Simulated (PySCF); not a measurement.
# GeTe (SMILES [Ge]=[Te]): properties at several levels of theory

**Molecular properties.** Dipole moment: 1.95 D (HF/def2-TZVPD, PySCF) [1]. Dipole moment: 1.69 D (M06-2X/def2-TZVPD, PySCF) [2]. Dipole moment: 1.01 D (PBE/def2-TZVPD, PySCF) [2]. Dipole moment: 1.03 D (PBE/def2-TZVPD, PySCF) [1]. Highest occupied level: -8.88 eV (HF/def2-TZVPD, PySCF) [1]. Highest occupied level: -7.99 eV (M06-2X/def2-TZVPD, PySCF) [2]. Highest occupied level: -6.21 eV (PBE/def2-TZVPD, PySCF) [2]. Highest occupied level: -6.20 eV (PBE/def2-TZVPD, PySCF) [1]. Mean static polarisability: 78.9 bohr³ (HF/def2-TZVPD, PySCF) [1]. Mean static polarisability: 77.3 bohr³ (M06-2X/def2-TZVPD, PySCF) [2]. Mean static polarisability: 79.5 bohr³ (PBE/def2-TZVPD, PySCF) [1]. Mean static polarisability: 79.3 bohr³ (PBE/def2-TZVPD, PySCF) [2]. Orbital gap: 8.93 eV (HF/def2-TZVPD, PySCF) [1]. Orbital gap: 6.13 eV (M06-2X/def2-TZVPD, PySCF) [2]. Orbital gap: 2.93 eV (PBE/def2-TZVPD, PySCF) [2]. Orbital gap: 2.91 eV (PBE/def2-TZVPD, PySCF) [1].

[1] gas phase, geometry r2SCAN-D4/def2-TZVP. [2] gas phase, geometry PBE0-D3(BJ)/def2-TZVP.

Read each number with its level of theory.
